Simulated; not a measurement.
Data sheet: La2WN4 (DFT)

La$_{2}$WN$_{4}$:
```cif
data_La2N4W
_chemical_formula_sum 'La2 W1 N4'
_space_group_name_H-M_alt 'P 1'
_space_group_IT_number 1
_cell_length_a 6.90046
_cell_length_b 6.90046
_cell_length_c 6.90046
_cell_angle_alpha 146.648
_cell_angle_beta 146.648
_cell_angle_gamma 47.886
loop_
_space_group_symop_operation_xyz
  'x, y, z'
loop_
_atom_site_label
_atom_site_type_symbol
_atom_site_fract_x
_atom_site_fract_y
_atom_site_fract_z
_atom_site_occupancy
La1 La 0.35543 0.35543 0.00000 1
La2 La 0.64457 0.64457 0.00000 1
W1 W 0.00000 0.00000 0.00000 1
N1 N 0.16334 0.16334 0.00000 1
N2 N 0.83666 0.83666 0.00000 1
N3 N 0.00000 0.50000 0.50000 1
N4 N 0.50000 0.00000 0.50000 1
```

Space group I4/mmm (No. 139); conventional cell a = 3.9603 Å, b = 3.9603 Å, c = 12.6134 Å, α = 90.00°, β = 90.00°, γ = 90.00°.

Method: plane-wave PAW PBEsol. Structure relaxed to zero pressure with the same functional. Other levels are named where they apply.

**Cell and energy**

* **Volume per atom**: 14.13 Å³
* **Density**: 8.69 g/cm³
* **Formation energy from the elements (no fitted shifts)**: -1.24 eV/atom

**Electronic structure**

* **Electronic character**: metallic (no gap)
* **Density of states at the Fermi level**: 0.16 states/eV per atom (mean over ±0.08 eV)
* **Gap with spin–orbit coupling**: none (metallic)

**Magnetism**

- Magnetic order: non-magnetic (starting moments vanished)

**Mechanics**

* **Bulk modulus (Birch–Murnaghan fit)**: 204 GPa
* **Pressure derivative B′**: 4.5

The start of the workflow was typed in or built on a structure type; neither database checked (COD, Materials Project) lists it. Its standing as an ambient phase is unchecked. Symmetry was held in the PBEsol relaxation; its stability against distortions is not shown here. The workflow began spin-polarised and lost its moments. The cell computed holds one magnetic atom, so no antiferromagnetic order was within reach. The references are the lowest solids computed at this level, not always the standard phases (solids in place of the gases). Spin–orbit coupling is left out wherever it is not named.

Potentials: the later of the program's two PAW sets.
